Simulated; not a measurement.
Each is relaxed and computed with PBE in a plane-wave PAW code. Which is the only metal?
(A) YSF, P4/nmm (Y on 2c, S on 2c, F on 2a)
(B) Ta3N5, Cmcm (Pearson symbol oS32)
(C) ZnGeN2, Pna2_1 (Zn on 4a, Ge on 4a, N on 4a, N on 4a)
(D) YGe, Cmcm (Y on 4c, Ge on 4c)

D, YGe, Cmcm (Y on 4c, Ge on 4c). YGe: metal; Ta3N5: gap 1.25 eV (indirect); YSF: gap 1.33 eV (direct); ZnGeN2: gap 1.65 eV (direct). Standing as an ambient phase not checked: YGe, Cmcm (Y on 4c, Ge on 4c); Ta3N5, Cmcm (Pearson symbol oS32); YSF, P4/nmm (Y on 2c, S on 2c, F on 2a). All cells were relaxed under the symmetry of their starts (and spin orders); stability against distortions was not tested throughout. Rows with no word on spin ran without spin polarisation. Spin–orbit coupling is left out wherever it is not named.

Potentials: the earlier of the program's two PAW sets.
